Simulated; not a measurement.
Zn2SnO: balancing the decomposition

Level of theory: DFT PBE, scalar-relativistic, plane waves, PAW. All cells share a 420 eV cutoff and Γ-centred k meshes spaced at most about 0.3 Å⁻¹ (about 0.25 or finer for metals, 2π included). No spin polarisation.

Formation energies are uncorrected and refer to the elements' standard structures at the same level (O₂ as a molecule). The references include grey tin.

All energies are static (0 K, no zero-point motion).

A trial structure of Zn2SnO (reached from: ZnCdPt2 type (P4/mmm); relaxed: space group P4/mmm (No. 123), a = 2.962 Å, c = 7.228 Å) has a formation energy of -0.118 eV/atom. At its composition the lowest mixture among the elements and 14 reference phases computed alike (others may be missing) consists of these:

| phase | source | ΔE_f (eV/atom) |
| --- | --- | --- |
| Zn (solid) | element | -0.004 |
| Sn (solid) | element | 0.000 |
| ZnO (P6_3mc) | COD | -1.424 |

The lowest database cell of Zn (-0.004) lies slightly below the reference, hence the non-zero entry.

**Question.** Write the balanced decomposition and find its energy per atom, per formula unit and per mole of formula units.

**Answer.** Balancing Zn, Sn and O gives Zn2SnO → Zn + Sn + ZnO. The left side holds 4 atoms, and the products take 1/4 (Zn), 1/4 (Sn) and 2/4 (ZnO) of them. The mixture therefore lies at 1/4 × (-0.004) + 1/4 × (0.000) + 2/4 × (-1.424) = -0.713 eV/atom. The reaction energy is -0.713 − (-0.118) = -0.595 eV/atom. Times 4 atoms that is -2.380 eV per Zn2SnO, and times 96.485 it is -230 kJ per mole of Zn2SnO. Decomposition is downhill, so the trial structure is unstable against this mixture.
